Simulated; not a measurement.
Calculated ⁴³Ca NMR of the central transition for Ca2Ta2O7

Cell: a Materials Project structure (computed, not necessarily an observed phase).

Space group Fd-3m:1 (No. 227); a = 10.4488 Å.

| site | Wyckoff | site symmetry | x | y | z |
| --- | --- | --- | --- | --- | --- |
| Ca | 16d | .-3m | 0.3750 | 0.3750 | 0.6250 |
| Ta | 16c | .-3m | 0.3750 | 0.3750 | 0.1250 |
| O9 | 48f | 2.mm | 0.5000 | 0.3076 | 0.0000 |
| O17 | 8b | -43m | 0.0000 | 0.0000 | 0.5000 |

One atom of each set is listed; the run and its k-mesh use a cell of 22 atoms with edges of 7.39, 7.39, 7.39 Å.

Computed with an electronic-structure code: DFT, LDA, plane waves and PAW, scalar-relativistic, 420 eV cutoff, Γ-centred 4×4×4 k-points, Fermi–Dirac smearing 0.02 eV.

⁴³Ca has I = 7/2 and Q = -40.80 mb (Pyykkö 2018); at 9.4 T its Larmor frequency is ν₀ = 27.0 MHz. Only the quadrupole interaction is simulated: positions count from each site's isotropic chemical shift, and J coupling is left out, as are shift anisotropy and dipolar coupling, which fast spinning averages.

Task: What does the ⁴³Ca spectrum (fast magic-angle spinning) show for each site?

Result: 

```
site         first shell  C_Q (MHz)     η  P_Q (MHz)  δ_QIS (ppm)  breadth (kHz)
  Ca  8 O at 2.26–2.66 Å       8.85  0.00       8.85         -275           15.9
```

δ_QIS = −(ν_Q²/30ν₀²)[I(I+1) − 3/4](1 + η²/3) × 10⁶ ppm with ν_Q = 3|C_Q|/[2I(2I−1)]; it falls as 1/B₀² in ppm, and the breadth as 1/B₀ in kHz.

An axis of threefold or higher order runs through Ca, so V_zz lies along it and η is zero.

At this cell the LDA pressure is -7 GPa, so with LDA the cell would shrink if it were relaxed.

Cost: the run behind this (22 atoms in its input) needed 14 s of wall time on one thread of Intel Xeon 6975P-C (Granite Rapids). The command was `dft run input.yaml --threads 1 --pin off --max-ram 2560MiB --backend cpu --events-out ev --progress --plain --runs-dir out`. The host was shared, so the time is rough. The program was a development build.
